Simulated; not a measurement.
# CsRbCl3, settings compared

Run with:

```bash
dft run input.yaml --threads 1 --pin off --max-ram 2560MiB --backend cpu --events-out ev --progress --plain --runs-dir out
```

input.yaml:

```yaml
crystal:
  lattice:
    - [5.695901, 0.0, 0.0]
    - [0.0, 5.695901, 0.0]
    - [0.0, 0.0, 5.695901]
  atoms:
    - { symbol: Cs, position: [0.0, 0.0, 0.0] }
    - { symbol: Rb, position: [0.5, 0.5, 0.5] }
    - { symbol: Cl, position: [0.0, 0.5, 0.5] }
    - { symbol: Cl, position: [0.5, 0.0, 0.5] }
    - { symbol: Cl, position: [0.5, 0.5, 0.0] }
  symmetry: { tolerance: 0.0003 }
kpoints:
  mp_grid: { grid: [3, 3, 3], shift: [0, 0, 0] }
magnetization:
  spin_polarized: false
scf:
  occupations: { method: fermi_dirac }
hamiltonian:
  pseudopotentials: { kind: paw }
  xc: lda
basis:
  ecutwfc: 420
output:
  forces: true
  stress: true
  eigenvalues: true
```

Origin of the cell: a known structure type with other elements, at an estimated volume, so it need not be a known compound.

The smearing width isn't typed, so it takes its default of 0.1 eV.

Output of this run (shortened):

```
Pseudopotentials: kind: paw
Pseudopotential: Cs, paw, valence charge 9, recommended cutoff 420 eV (normal), Cs.paw
Pseudopotential: Rb, paw, valence charge 9, recommended cutoff 420 eV (normal), Rb.paw
Pseudopotential: Cl, paw, valence charge 7, recommended cutoff 420 eV (normal), Cl.paw
Functional definition: SPW92
  exchange = slater_x
  correlation = pw_c
Crystal: 5 atoms, lattice volume = 184.794 Å³
Basis set: ecut = 420 eV, 3695 PW (Γ)
Bands: 25, of which v1, the nominal top of the filled ones, is band 20 counted from 1 (19 counted from 0)
Symmetry: 48 space group operations
Space group: Pm-3m (ITA 221), of the structure as read, at distance tolerance 1.7e-3 Å
k-points: 4 of 27
[… 8 lines left out …]
Initial density: superposition of atomic densities (neutral atoms: chi_scale 0, normalization atom), corrected by the library's trained network
Functional: x = slater, c = lda
SCF iter   1: F=—  HF=-11814.039107 eV  Δρ=5.19e-3  dr2=5.55e-2
SCF iter   2: F=—  HF=-11814.024524 eV  Δρ=2.44e-3  dr2=7.33e-3
SCF iter   3: F=—  HF=-11814.023598 eV  Δρ=1.18e-3  dr2=4.30e-3
SCF iter   4: F=—  HF=-11814.022565 eV  Δρ=5.38e-4  dr2=1.04e-3
SCF iter   5: F=—  HF=-11814.022136 eV  Δρ=1.41e-4  dr2=7.36e-5
SCF iter   6: F=—  HF=-11814.022110 eV  Δρ=4.39e-5  dr2=3.79e-6
SCF iter   7: F=-11814.022108 eV  HF=-11814.022108 eV  Δρ=5.25e-6  dr2=4.29e-8
SCF 1 converged in 7 iterations: F = -11814.022108 eV  dr2 = 4.29e-8
SCF converged after 7 iterations
Free energy (F): -11814.022108 eV
Harris-Foulkes:  -11814.022108 eV  (|F-HF|=4.64e-9)
Internal energy: -11813.821231 eV  (E = F + TS)
E sigma→0 (E₀):  -11813.921670 eV
Entropy (-TS):   -0.200877 eV (-40.175 meV/atom)
Fermi energy:    0.716769 eV
--- Per-component energies (eV) ---
  E_band       = -227.883455
  E_kinetic    = 819.054940
  E_local      = -1738.368618  (includes V_loc(G=0)·N_el)
  E_nonlocal   = 301.329338
  E_hartree    = 536.775965
  E_xc         = -618.765190
  E_vxc        = -626.221182  (∫ρ·V_xc dr)
  E_paw        = -9301.884649  (= ΣΔE_a)
  E_vpaw       = -57.231045  (= ΣTr[D̂ρ^β])
  E_aug_tail   = 0.000296  (compensation charges beyond the density's cutoff)
  E_ewald      = -1813.076602
  E_core_change = 1.113291  (= ΣΔE_core)
  E_smearing   = -0.200877  (= −TS)
  Σ components = -11814.022108   (vs F -11814.022108, Δ=0.00e0)
--- Forces (eV/Å), atoms counted from 1 ---
  atom   1  Cs     0.000000     0.000000     0.000000
  atom   2  Rb     0.000000     0.000000     0.000000
  atom   3  Cl     0.000000     0.000000    -0.000000
  atom   4  Cl     0.000000    -0.000000     0.000000
  atom   5  Cl     0.000000    -0.000000    -0.000000
  max |Σ_I F_I| component: 0.0 eV/Å
--- Stress (GPa, compression-positive) ---
        0.321051       0.000000      -0.000000
        0.000000       0.321051       0.000000
       -0.000000       0.000000       0.321051
  P = ⅓ Tr σ = 0.3211 GPa (3.211 kbar)
```

The same input was run again with these changes:

1. `basis.ecutwfc` 420 → "44.1 Ry"; `magnetization` { spin_polarized: false } → { spin_polarized: true } (starts: flip); `basis.ecutrho_ratio` default → 4; typed moments: none
2. `scf.occupations.method` fermi_dirac → tetrahedron
3. `hamiltonian.xc` lda → r2scan; `basis.ecutrho_ratio` default → 6
4. `scf.occupations` misspelt as occupationss; `scf.max_iter` default → 75

```json
{"run": "base", "end": "converged", "SCF iterations": "7", "P (GPa)": "0.32", "max force component (eV/Å)": "0.000", "moment (μB)": "–", "ΔE(σ→0) (meV/atom)": "0"}
{"run": "1", "end": "converged", "SCF iterations": "14", "P (GPa)": "0.32", "max force component (eV/Å)": "0.000", "moment (μB)": "0.41", "ΔE(σ→0) (meV/atom)": "-1.71"}
{"run": "2", "end": "SCF not converged", "SCF iterations": "100", "P (GPa)": "–", "max force component (eV/Å)": "–", "moment (μB)": "–", "ΔE(σ→0) (meV/atom)": "–"}
{"run": "3", "end": "converged", "SCF iterations": "7", "P (GPa)": "2.33", "max force component (eV/Å)": "0.000", "moment (μB)": "–", "ΔE(σ→0) (meV/atom)": "–"}
{"run": "4", "end": "input refused", "SCF iterations": "0", "P (GPa)": "–", "max force component (eV/Å)": "–", "moment (μB)": "–", "ΔE(σ→0) (meV/atom)": "–"}
```

Energies are compared only where functional, datasets, charge and starting cell are the same.

Caveats of the base run: no moments, though an odd count or open d shells may carry them; the k mesh is coarse if the cell is a metal.

Run 1: one start, so the magnetic state may not be the lowest; spin is on but no moment was typed.
Run 3: the cutoff lies below the datasets' advice.

The base run ran for 1.8 s on 1 thread of Arm Neoverse V1, with other jobs on the host, peak memory 0.34 GiB, from the program's own first density.
